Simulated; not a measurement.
**Data sheet: TiTe2 (DFT)**

TiTe₂:
```
CELL_PARAMETERS angstrom
      3.69807     0.00000     0.00000
     -1.84903     3.20262     0.00000
      0.00000     0.00000     6.38254
ATOMIC_POSITIONS crystal
  Ti 0.00000 0.00000 0.00000
  Te 0.66667 0.33333 0.27112
  Te 0.33333 0.66667 0.72888
```

Space group P-3m1 (No. 164), CdI2 type; conventional cell a = 3.6981 Å, b = 3.6981 Å, c = 6.3825 Å, α = 90.00°, β = 90.00°, γ = 120.00°.

Method: PBE+D3(BJ) in a plane-wave PAW code. The cell and atoms are relaxed at this level. Other levels are named where they apply.

**Cell and energy**

```json
{
  "volume_per_atom": "25.20 Å³",
  "density": "6.66 g/cm³",
  "Formation energy from the elements (no fitted shifts)": "-0.70 eV/atom"
}
```

**Electronic structure**

```json
{
  "electronic_character": "metallic (no gap)",
  "Density of states at the Fermi level": "0.49 states/eV per atom (mean over ±0.08 eV)",
  "Gap with spin–orbit coupling": "none (metallic)"
}
```

**Mechanics**

```json
{
  "Bulk modulus (Birch–Murnaghan fit)": "39.5 GPa",
  "Pressure derivative B′": "7.6",
  "Elastic constants (relaxed ions, GPa)": "C11 = 88.8, C12 = 23.7, C13 = 22.8, C14 = 10.3, C33 = 62.2, C44 = 27.2",
  "mechanical_stability": "stable (all eigenvalues of C positive)",
  "hill_bulk_and_shear_moduli": "41.5 and 27.1 GPa",
  "Young's modulus": "66.8 GPa",
  "Poisson's ratio": "0.23",
  "debye_temperature_from_the_elastic_constants": "227 K"
}
```

**Phonons**

```json
{
  "highest_zone_centre_frequency": "283 cm⁻¹",
  "zone_centre_stability": "no imaginary mode at Γ"
}
```

**Charges**

```json
{
 "bader_charges": "Ti +1.33, Te -0.67 e"
}
```

Symmetry was held in the PBE+D3(BJ) relaxation. No spin polarisation was allowed. As this level gives no gap, shear constants depend on the k-mesh and smearing (Fermi–Dirac, 0.1 eV here). As this level gives no gap, phonon frequencies hold no LO–TO term and depend on the k-mesh and smearing (Fermi–Dirac, 0.1 eV here). The references are the lowest solids computed at this level, not always the standard phases. Scalar-relativistic: spin–orbit coupling is off unless named, which matters more the heavier the elements.

Potentials: the later of the program's two PAW sets.
